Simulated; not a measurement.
An input for a plane-wave PAW code:

```yaml
crystal:
  lattice:
    - [4.4927491091, 0.0, 0.0]
    - [0.0, 4.3618923389, 0.0]
    - [0.0, 0.0, 4.3618923389]
  atoms:
    - { symbol: Tl, position: [0.0, 0.0, 0.0] }
    - { symbol: At, position: [0.5, 0.5, 0.5] }
basis:
  ecutwfc: 600
  ecutrho_ratio: 5
kpoints:
  mp_grid: { grid: [6, 6, 6] }
hamiltonian:
  xc: pbe
scf:
  occupations: { method: gaussian, width: 0.05 }
output:
  forces: true
  stress: true
  eigenvalues: true
```

Launched as:
```sh
dft run input.yaml --threads 2 --pin off --max-ram 3072MiB --backend cpu --events-out ev --progress --plain --runs-dir out
```

The cell came from substitution into a structure type; no database entry of this phase was matched, which doesn't show that none exists.

Q: What will the run give?

A: Pressure -0.4 GPa, gap on the mesh 1.34 eV (PBE, scalar-relativistic).

Q: About how long does the run take on 2 threads of Arm Neoverse V2, on a shared host, and how much memory does it need?

A: About 3.2 s, with a peak of 0.44 GiB.

Output, machine lines left out:

```
Warning: basis.ecutwfc = 600 eV is below the records' recommended 620 eV, and the density's cutoff is lower with it unless basis.ecutrho_ratio is high enough to keep the records' density cutoff: compare with a run at a higher cutoff
Pseudopotentials: kind: paw
Pseudopotential: Tl, paw, valence charge 13, recommended cutoff 420 eV (normal), Tl.paw
Pseudopotential: At, paw, valence charge 25, recommended cutoff 620 eV (normal), At.paw
Crystal: 2 atoms, lattice volume = 85.480 Å³
Basis set: ecut = 600 eV, 2865 PW (Γ), exchange–correlation on 90×80×80 points (8 copies of the dense FFT grid, shifted against one another)
Bands: 23, of which v1, the nominal top of the filled ones, is band 19 counted from 1 (18 counted from 0)
Symmetry: 16 space group operations
Space group: P4/mmm (ITA 123), of the structure as read, at distance tolerance 4.4e-5 Å
k-points: 40 of 216
Initial density: superposition of atomic densities (chi_scale 0.1, normalization cell, long waves kept (reshape's long-wave potential 0.00 eV rms))
Initial wavefunctions: pseudopotential atomic-orbital guess
Functional: x = pbe(κ = 0.804, μ = 0.21951), c = pbe(β = 0.06672)
```

SCF trace (energy estimate counted from the last row):
| iteration | ΔE (eV) | density residual (eV) |
| --- | --- | --- |
| 1 | -0.303 | 8.31e-1 |
| 2 | -0.015 | 6.43e-2 |
| 3 | 1.8e-03 | 3.93e-3 |
| 4 | 1.8e-04 | 2.15e-4 |
| 5 | 1.7e-05 | 9.21e-6 |
| 6 | 1.0e-06 | 5.81e-7 |
| 7 | 0.000 | 1.31e-8 |

```
SCF 1 converged in 7 iterations: F = -29199.826837 eV  dr2 = 1.31e-8
SCF converged after 7 iterations
Free energy (F): -29199.826837 eV
E sigma→0 (E₀):  -29199.826837 eV
Fermi energy:    6.992724 eV
--- Per-component energies (eV) ---
  E_band       = -1263.734128
  E_kinetic    = 1204.164760
  E_local      = -9495.804619  (includes V_loc(G=0)·N_el)
  E_nonlocal   = 2325.482497
  E_hartree    = 3166.990239
  E_xc         = -489.913679
  E_vxc        = -445.063094  (∫ρ·V_xc dr)
  E_paw        = -21376.953470  (= ΣΔE_a)
  E_vpaw       = -1186.493065  (= ΣTr[D̂ρ^β])
  E_aug_tail   = -0.000051  (compensation charges beyond the density's cutoff)
  E_ewald      = -4533.792514
  E_smearing   =  0.000000  (= −TS)
--- Forces (eV/Å), atoms counted from 1 ---
  atom   1  Tl     0.00000000     0.00000000     0.00000000
  atom   2  At     0.00000000     0.00000000     0.00000000
--- Stress (GPa, compression-positive) ---
       -0.844068       0.000000       0.000000
        0.000000      -0.237204       0.000000
        0.000000       0.000000      -0.237204
  P = ⅓ Tr σ = -0.4395 GPa (-4.395 kbar)
```

Absolute energies hang on the potentials; compare differences alone.

Semilocal functionals underestimate band gaps, commonly by a third or more. No spin–orbit coupling, a notable omission for heavy elements. The cutoff lies a little under the one recommended for one of the datasets.
